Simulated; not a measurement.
Ba2H3I in 7 trial structures

Ba2H3I was placed in 7 structures, taken from a database of computed structures, borrowed from other compounds or built from prototypes, and relaxed with PBEsol and then r2SCAN+rVV10, symmetry kept. Energies are static, from a final single point; gaps are the least over its mesh and special points. Computed values for non-magnetic cells; some structures come from databases, others from prototypes and may be hypothetical.

| start | ends in | volume (Å³/atom) | energy, r2SCAN+rVV10 (meV/atom) | gap, r2SCAN+rVV10 (eV) | shaken (PBEsol) |
| --- | --- | --- | --- | --- | --- |
| Lu2Ga3Cu type (No. 156) | P3m1 | 23.57 | 249 | 2.37 | falls 194 meV |
| Lu2Si3Pd type (No. 25) | Pmm2 | 22.72 | 370 | 1.00 | falls 271 meV |
| Sm2Ga3Cu type (No. 156) | P3m1 | 23.56 | 249 | 2.36 | falls 194 meV |
| Eu2Si3Au type (No. 187) | P-6m2 | 23.32 | 637 | 0.33 | falls 550 meV |
| Hg2I3Br type (No. 8) | P-3m1 | 23.22 | 0 | 2.67 | returns (6 atoms) |
| database cell P-3m1 (6 atoms) | P-3m1 | 23.22 | 0 | 2.67 | returns (6 atoms) |
| Mg2Ni3P type (No. 166) | R-3m | 34.30 | 462 | 2.37 | falls 428 meV |

Energies count from the lowest cell; the last column tells what a randomly displaced small cell does when relaxed without symmetry, which tests only the distortions that fit it.

Of the symmetric cells the lowest is the one started from database cell P-3m1 (6 atoms), which ends in P-3m1 (No. 164), 249 meV an atom below the next (Lu2Ga3Cu type (No. 156)). With PBEsol some shaken cells land within 15 meV an atom of the lowest symmetric one. Other structures, not tried here, could lie lower.

The start from Hg2I3Br type (No. 8) relaxes into the same structure as database cell P-3m1 (6 atoms). The start from Sm2Ga3Cu type (No. 156) relaxes into the same structure as Lu2Ga3Cu type (No. 156). The cells shaken are PBEsol's, whose volumes can differ from those tabled by ten per cent. The falls are PBEsol's, in meV an atom on the shaken cell's own mesh; a cell that falls isn't a minimum, and its place in the table may change once it distorts.

The cells in order of energy (the first three):
- database cell P-3m1 (6 atoms): P-3m1, 23.22 Å³ an atom. Ba is surrounded by 7 H at 2.61–2.98 Å and 3 I at 3.61 Å; H is surrounded by 4 Ba at 2.61–2.65 Å and 3 H at 2.84 Å; H is surrounded by 6 H at 2.84 Å and 6 Ba at 2.98 Å; I is surrounded by 6 Ba at 3.61 Å.
- Lu2Ga3Cu type (No. 156): P3m1, 23.57 Å³ an atom. 
- Lu2Si3Pd type (No. 25): Pmm2, 22.72 Å³ an atom. 

The lowest symmetric cell:
```xyz
6
Lattice="4.4821 0.0000 0.0000 -2.2411 3.8816 0.0000 0.0000 0.0000 8.0075" Properties=species:S:1:pos:R:3 pbc="T T T"
Ba    2.2411    1.2939    5.4844
Ba    0.0000    2.5878    2.5231
H     2.2411    1.2939    2.8380
H     0.0000    2.5878    5.1695
H     0.0000    0.0000    4.0037
I     0.0000    0.0000    0.0000
```

No spin-orbit coupling is included; it can move band edges with weight on the heavy atoms by tenths of an eV.

Wall time of the runs with 6 atoms in the input: r2SCAN+rVV10 single point (7 runs), 12 to 52 s each; PBEsol relaxation (14 runs), 18 s to 3.5 min each; r2SCAN+rVV10 relaxation (7 runs), 38 s to 2.9 min each. They ran on 2 threads of various AMD EPYC, Arm Neoverse and Intel Xeon processors. Launch command: `dft run input.yaml --threads 2 --pin off --max-ram 2211MiB --backend cpu --events-out ev --progress --plain --runs-dir out`. This isn't a like-for-like benchmark. The hosts were shared with other jobs. The program was a development build.
